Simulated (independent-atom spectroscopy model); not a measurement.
# Angle-resolved photoemission from 0.42 nm Ag on Si

Simulated: angle-resolved photoelectron peak ratio of a uniform film on a substrate, with effective attenuation lengths from TPP-2M inelastic mean free paths (nominal band gaps) corrected for elastic scattering by the single-scattering albedo, Dirac-Hartree-Slater cross sections, magic-angle geometry in the dipole approximation. Angles are from the surface normal. Film Ag (9.7 g/cm³) on Si (2.33 g/cm³), photon energy 1486.7 eV, peaks Ag 3d5/2 (film) and Si 2s (substrate).

Attenuation lengths: 1.31 nm for the film peak in the film, 1.52 nm for the substrate peak in the film and 2.75 nm in the substrate.

The ratio is R = R∞·[1 − exp(−d/(L_f cos θ))]/exp(−d/(L_s cos θ)), with L_f and L_s the first two lengths and R∞ = 5.658 the ratio of the bulk signals, which holds the third.

```
emission angle (°)  film/substrate ratio
                 0                  2.05
                10                  2.09
                20                  2.20
                30                  2.42
                40                  2.78
                45                  3.06
                50                  3.43
                55                  3.94
```
